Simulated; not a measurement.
PRu (CsCl type, space group No. 221) at seven volumes, plane-wave PAW PBEsol, scaled uniformly. One row is withheld.

```tsv
V (Å³/atom)	P (GPa)
11.274	31.59
11.646	19.19
12.018	8.76
12.390	0.00
12.761	-7.22
13.133	?
13.505	-18.39
```

### Question
Fit the shown pressures and predict the withheld one.

### Answer
Third-order Birch–Murnaghan: P = (3/2)B₀(x^(7/2) − x^(5/2))[1 + (3/4)(B′ − 4)(x − 1)] with x = (V₀/V)^(2/3). Least squares on the six rows gives V₀ = 12.392 Å³/atom, B₀ = 264.5 GPa, B′ = 4.95. At V = 13.133, x = 0.9620 and P = -13.31 GPa. The run itself gave -13.29 GPa.

Space group Pm-3m (CsCl type). The cell is a constructed one: a structure type filled with these elements; neither database checked (COD, Materials Project) lists it. Its standing as an ambient phase is unchecked. Symmetry was held in the PBEsol relaxation; whether a distortion lowers the energy is not shown. No spin polarisation was allowed.

Potentials: the earlier of the program's two PAW sets. The files were generated under PBE; for other functionals the program regenerates the frozen cores, and for LDA and PBEsol the local potential too.
